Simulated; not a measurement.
Input:

WS2:
```
CELL_PARAMETERS angstrom
      3.15394     0.00000     0.00000
     -1.57697     2.73140     0.00000
      0.00000     0.00000     6.70173
ATOMIC_POSITIONS crystal
  W  0.00000 0.00000 0.00000
  S  0.33333 0.66667 0.76482
  S  0.33333 0.66667 0.23518
```

This is the PBE+D3(BJ)-relaxed structure. Tensor components refer to the Cartesian frame of this cell.

Problem. All from DFT-PBE+D3(BJ) with PAW potentials, unless another level is named. Give the piezoelectric stress constants (proper, relaxed ions, C/m²).

Solution. e16 = e21 = 0.36, e22 = -0.36.

Problem. And the highest zone-centre frequency (without LO–TO term)?

Solution. 432 cm⁻¹.

Problem. Next, the bulk modulus (Birch–Murnaghan fit)?

Solution. 39.0 GPa.

Problem. Predict the elastic constants (relaxed ions, GPa).

Solution. C11 = 229, C12 = 46.3, C13 = 5.4, C33 = 45.1, C44 = -8.2.

Space group P-6m2. The workflow started from a Materials Project entry (that database holds measured and hypothetical structures alike); the Crystallography Open Database copy checked does not list it. It is not the phase usual at ambient conditions (space group No. 194). The cell keeps a stress of up to 0.3 GPa. The PBE+D3(BJ) relaxation kept the symmetry of its start. At this level the phase is mechanically unstable. No spin polarisation was allowed. On the denser mesh and wider smearing of the elastic run this cell carries a stress of 0.3 GPa. Spin–orbit coupling is left out wherever it is not named.

Potentials: the later of the program's two PAW sets.
